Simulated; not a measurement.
Crystals of one structure type (CsCl type) and one family of elements, relaxed and computed with PBE in a plane-wave PAW code.

```
crystal  gap (eV)  electron conductivity mass (mₑ)
-------  --------  -------------------------------
CsI          3.69                             0.29
RbBr         3.92                             0.33
RbCl         4.75                                ?
CsCl         5.01                             0.36
```

Problem. Fit a straight line to ln m* against ln E_g and predict the withheld value.

Solution. Least squares on the 3 shown rows: ln m* = 0.61 × ln E_g + (-1.994), with a scatter of 4 %. For RbCl this gives 0.35. The run itself gave 0.38, further off than the scatter of the fitted rows. But a line with two parameters through three points leaves little scatter by construction, so this miss doesn't show that RbCl is a special case.

Not the usual ambient phase: RbCl and RbBr, CsCl type (both have the rock-salt structure at ambient conditions). All cells were relaxed under the symmetry of their starts (and spin orders); stability against distortions was not tested throughout. Spin–orbit coupling is left out wherever it is not named.

Potentials: the later of the program's two PAW sets.
